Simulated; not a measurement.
InGaSbAs (Pmm2), relaxed with PBE (plane waves, PAW): a = 4.358 Å, b = 4.391 Å, c = 6.232 Å, α = β = γ = 90.00°.

* **ΔH_f (eV/atom)**: -0.18

Problem. The same phase is relaxed and computed with PBEsol in the same code. What are the cell and these values now?

Solution. a = 4.284 Å, b = 4.320 Å, c = 6.129 Å, α = 90.00°, β = 90.00°, γ = 90.00°.

ΔH_f (eV/atom): -0.14

Typed or built starts, not in the databases checked: InGaSbAs, Pmm2 (In on 1a, As on 1b, Ga on 1d, Sb on 1c). All cells were relaxed under the symmetry of their starts (and spin orders); stability against distortions was not tested throughout. Scalar-relativistic: spin–orbit coupling is off unless named, which matters more the heavier the elements.

Potentials: the earlier of the program's two PAW sets. The files were generated under PBE; for other functionals the program regenerates the frozen cores, and for LDA and PBEsol the local potential too.

The program is a plane-wave DFT code.

Formation energies count from the lowest solids of the elements computed at the same level, not from gases.
